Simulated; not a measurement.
How far is this Be₂Cd₂S from the hull?

These are results of an electronic-structure code, DFT PBE, scalar-relativistic, plane waves, PAW, not measurements. Settings: cutoff 420 eV, Γ-centred meshes spaced at most about 0.3 Å⁻¹, and about 0.25 Å⁻¹ or finer for metals (2π included), Gaussian smearing. No spin polarisation.

Energies over the elements count from the elements' standard structures at the same level, with no fitted energy shifts.

All energies are static (0 K, no zero-point motion). The reference form of S is held partly by dispersion forces, which this level lacks.

The competitors are the elements and 4 reference phases of this chemical system (from databases or known types: BeS, Cd2S, CdS, CdS2), relaxed at the same level; other known phases may be missing.

The candidate was reached from: a relaxed cell, shaken at random and relaxed again.

```
Be Cd S
1.0
     3.37920    0.00000    0.00000
     0.00000    3.37920    0.00000
     0.00000    0.00000    7.81895
Be Cd S
2 2 1
Direct
  0.50000 0.00000 0.74522
  0.00000 0.50000 0.74522
  0.50000 0.50000 0.99178
  0.00000 0.00000 0.21512
  0.00000 0.00000 0.58341
```

The lowest competing mixture at this composition:

```
phase      space group   source  share of atoms  ΔE_f (eV/atom)
   Be                -  element          0.2000           0.000
   Cd                -  element          0.4000         -0.0060
  BeS  F-43m (No. 216)      COD          0.4000          -1.070
```

The lowest database cell of Cd (-0.0060) lies slightly below the reference, hence the non-zero entry.

**Question.** What are the hull's energy here, the candidate's formation energy and its margin?

**Answer.** The hull lies at -0.430 eV/atom, the weighted sum of the last column. The candidate has -0.073 eV/atom, which is 0.36 eV/atom above it. The candidate matches no cell in the subsets of the Crystallography Open Database and the Materials Project at hand. The margin is far too high for a likely synthesis.
